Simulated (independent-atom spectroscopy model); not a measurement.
**X-ray reflectivity of La / NiO / HfN / Si**

Simulated: specular X-ray reflectivity by Parratt recursion with Névot-Croce roughness and Henke factors; no beam divergence or background; θ is the grazing angle of incidence, not 2θ. Photon energy 8047.8 eV; layers from the top.

| layer | density (g/cm³) | thickness (nm) | roughness of its top (nm) |
| --- | --- | --- | --- |
| La | 5.88 | 17.9 | 0.81 |
| NiO | 5.93 | 51.4 | 0.59 |
| HfN | 11.93 | 2.88 | 0.64 |
| Si | 2.33 | substrate | 0.54 |

(θ (°), log₁₀ R): (0.060, -0.03), (0.070, -0.04), (0.080, -0.04), (0.090, -0.05), (0.100, -0.05), (0.110, -0.06), (0.120, -0.06), (0.130, -0.07), (0.140, -0.08), (0.150, -0.08), (0.160, -0.09), (0.170, -0.10), (0.180, -0.11), (0.190, -0.12), (0.200, -0.13), (0.210, -0.14), (0.220, -0.15), (0.230, -0.16), (0.240, -0.18), (0.250, -0.19), (0.260, -0.22), (0.270, -0.24), (0.280, -0.27), (0.290, -0.32), (0.300, -0.37), (0.310, -0.46), (0.320, -0.61), (0.330, -0.83), (0.340, -0.70), (0.350, -0.91), (0.360, -0.69), (0.370, -1.17), (0.380, -1.01), (0.390, -0.85), (0.400, -1.28), (0.410, -1.84), (0.420, -1.13), (0.430, -1.16), (0.440, -1.86), (0.450, -2.12), (0.460, -1.31), (0.470, -1.29), (0.480, -1.81), (0.490, -2.97), (0.500, -1.54), (0.510, -1.29), (0.520, -1.45), (0.530, -2.18), (0.540, -2.57), (0.550, -1.61), (0.560, -1.42), (0.570, -1.56), (0.580, -2.14), (0.590, -2.94), (0.600, -1.90), (0.610, -1.64), (0.620, -1.72), (0.630, -2.14), (0.640, -2.75), (0.650, -2.13)

The reflectivity stays below one half from 0.29° on. Away from its ends the grid shows 9 minima deeper than 0.02 in log₁₀ R, and log₁₀ R is -2.1 at 0.65°.
